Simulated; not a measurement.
## Calculated with an electronic-structure code: MgCdTe6C2, settings compared

The input file (plane waves):

```yaml
crystal:
  lattice:
    - [3.261367, 5.648849, 0.0]
    - [-3.261367, 5.648849, 0.0]
    - [0.0, -3.765899, 7.118983]
  atoms:
    - { symbol: Cd, position: [0.0, 0.0, 0.0] }
    - { symbol: Mg, position: [0.5, 0.5, 0.5] }
    - { symbol: C, position: [0.2435, 0.2435, 0.7305] }
    - { symbol: C, position: [0.7565, 0.7565, 0.2695] }
    - { symbol: Te, position: [0.7618, 0.7662, 0.8367] }
    - { symbol: Te, position: [0.3087, 0.7618, 0.8367] }
    - { symbol: Te, position: [0.7662, 0.3087, 0.8367] }
    - { symbol: Te, position: [0.2382, 0.2338, 0.1633] }
    - { symbol: Te, position: [0.6913, 0.2382, 0.1633] }
    - { symbol: Te, position: [0.2338, 0.6913, 0.1633] }
  symmetry: { tolerance: 0.0003 }
kpoints:
  mp_grid: { grid: [4, 4, 4], shift: [0, 0, 0] }
magnetization:
  spin_polarized: false
scf:
  occupations: { method: fermi_dirac }
hamiltonian:
  pseudopotentials: { kind: paw }
  xc: r2scan
basis:
  ecutwfc: 500
output:
  forces: true
  stress: true
  eigenvalues: true
  write_density: true
  write_potential: true
  elf: true
  volumetric_format: npy
```

The command:

```bash
dft run input.yaml --threads 1 --pin off --max-ram 2560MiB --backend cpu --events-out ev --progress --plain --runs-dir out
```

Origin of the cell: a known structure type with other elements, at an estimated volume, so it need not be a known compound.

The smearing width isn't typed, so it takes its default of 0.1 eV.

Output of this run (shortened):

```
Warning: crystal.lattice misses the space group found at crystal.symmetry.tolerance 3.0e-4 in a digit that the deck types, which is why this is a warning: making the lattice exact moves one o […]
Pseudopotentials: kind: paw
Pseudopotential: Cd, paw, valence charge 20, recommended cutoff 500 eV (meta_gga), Cd.paw
Pseudopotential: Mg, paw, valence charge 10, recommended cutoff 500 eV (meta_gga), Mg.paw
Pseudopotential: C, paw, valence charge 4, recommended cutoff 500 eV (meta_gga), C.paw
Pseudopotential: Te, paw, valence charge 16, recommended cutoff 500 eV (meta_gga), Te.paw
Functional definition: r2SCAN
  exchange = r2scan_x(k0 = k0, k1 = k1, a1 = a1)
  correlation = r2scan_c
Crystal: 10 atoms, lattice volume = 262.306 Å³
Basis set: ecut = 500 eV, 6649 PW (Γ), exchange–correlation on 192×192×240 points (64 copies of the dense FFT grid, shifted against one another)
[… 16 lines left out …]
Initial density: superposition of atomic densities (neutral atoms: chi_scale 0, normalization atom), corrected by the library's trained network
Functional: x = r2scan, c = r2scan; τ floored in thin density (d = 2e-4 eV/Å³)
SCF iter   1: F=—  HF=-52640.890399 eV  Δρ=1.05e-2  dr2=5.81e-1  dr2_τ=7.28e-2  defer=11
SCF iter   2: F=—  HF=-52641.016562 eV  Δρ=4.03e-3  dr2=1.09e-1  dr2_τ=4.75e-3  defer=16
SCF iter   3: F=—  HF=-52641.011187 eV  Δρ=2.42e-3  dr2=1.31e-2  dr2_τ=9.67e-4  defer=16
SCF iter   4: F=—  HF=-52641.007184 eV  Δρ=5.63e-4  dr2=8.75e-4  dr2_τ=3.57e-5  defer=16
SCF iter   5: F=—  HF=-52641.007040 eV  Δρ=1.42e-4  dr2=8.34e-5  dr2_τ=1.38e-6  defer=16
SCF iter   6: F=—  HF=-52641.007027 eV  Δρ=6.67e-5  dr2=1.90e-5  dr2_τ=3.62e-7  defer=16
SCF iter   7: F=—  HF=-52641.007029 eV  Δρ=2.23e-5  dr2=1.99e-6  dr2_τ=5.40e-8  defer=16
SCF iter   8: F=—  HF=-52641.007028 eV  Δρ=6.50e-6  dr2=2.24e-7  dr2_τ=4.63e-9  defer=16
SCF iter   9: F=-52641.007029 eV  HF=-52641.007029 eV  Δρ=2.64e-6  dr2=2.32e-8  dr2_τ=9.29e-10
SCF 1 converged in 9 iterations: F = -52641.007029 eV  dr2 = 2.32e-8
SCF converged after 9 iterations
Free energy (F): -52641.007029 eV
Harris-Foulkes:  -52641.007029 eV  (|F-HF|=3.61e-9)
Internal energy: -52640.565554 eV  (E = F + TS)
E sigma→0 (E₀):  -52640.786291 eV
Entropy (-TS):   -0.441475 eV (-44.147 meV/atom)
Fermi energy:    8.840005 eV
--- Per-component energies (eV) ---
  E_band       = -2589.084403
  E_kinetic    = 1840.834844
  E_local      = -18340.054292  (includes V_loc(G=0)·N_el)
  E_nonlocal   = -1674.960561
  E_hartree    = 9779.648049
  E_xc         = -982.917384
  E_vxc        = -1090.623084  (∫ρ·V_xc dr)
  E_paw        = -32714.872450  (= ΣΔE_a)
  E_vpaw       = -2953.014322  (= ΣTr[D̂ρ^β])
  E_aug_tail   = -0.000227  (compensation charges beyond the density's cutoff)
  E_vtau       = 69.435195  (kinetic-family band-sum trace: ∫τ·v_τ [+ j·A + Jᵃ·Aᵃ] dr)
  E_ewald      = -10549.312139
  E_core_change = 1.068606  (= ΣΔE_core)
  E_smearing   = -0.441475  (= −TS)
  Σ components = -52641.007029   (vs F -52641.007029, Δ=0.00e0)
--- Forces (eV/Å), atoms counted from 1 ---
  atom   1  Cd    -0.000000     0.000000     0.000000
[… 4 lines left out …]
  atom   6  Te     4.427647     2.426967    -4.250383
  atom   7  Te    -4.315639     2.620971    -4.250383
  atom   8  Te     0.112008     5.047939     4.250383
  atom   9  Te    -4.427647    -2.426967     4.250383
  atom  10  Te     4.315639    -2.620971     4.250383
  max |Σ_I F_I| component: 2.66e-15 eV/Å
--- Stress (GPa, compression-positive) ---
       26.147245      -0.000000       0.000000
        0.000000      26.147245      -0.000000
        0.000000      -0.000000      15.953342
  P = ⅓ Tr σ = 22.7493 GPa (227.493 kbar)
```

The same input was run again with these changes:

1. `scf.eigensolver.kind` default → davidson; `basis.precision` default → f64; `basis.ecutwfc` 500 → "300 eV"; `kpoints.mp_grid.grid` [4, 4, 4] → [5, 5, 5]
2. `accuracy` default → low; `kpoints.mp_grid.grid` [4, 4, 4] → [2, 2, 2]
3. `hamiltonian.xc` r2scan → lda
4. `kpoints.mp_grid.grid` [4, 4, 4] → [1, 1, 1]; `scf.max_iter` default → 75

```tsv
run	end	SCF iterations	P (GPa)	max force component (eV/Å)	moment (μB)	ΔE(σ→0) (meV/atom)
base	converged	9	22.75	5.048	–	0
1	converged	8	22.57	5.029	–	67.97
2	converged	9	22.75	4.990	–	-74.00
3	converged	9	18.36	4.649	–	–
4	converged	11	22.04	4.772	–	247.66
```

Energies are compared only where functional, datasets, charge and starting cell are the same.

Not properties of the system: run 1 (too coarse or loose: `basis.ecutwfc` = "300 eV"), run 2 (too coarse or loose: `accuracy` = low, `kpoints.mp_grid.grid` = [2, 2, 2]), run 4 (one k-point for a small cell).

Caveats of the base run: no spin-orbit coupling, though heavy elements are present; the given cell is far from equilibrium, with atoms too close or a volume far off.

Run 1: the cutoff lies below the datasets' advice.
Run 2: the k mesh is coarse if the cell is a metal.
Run 4: the k mesh is coarse if the cell is a metal.

Time of the base run: 28 s on 1 thread of Intel(R) Xeon(R) 6975P-C (Granite Rapids) (shared host), peak memory 1.3 GiB, from the program's own first density.
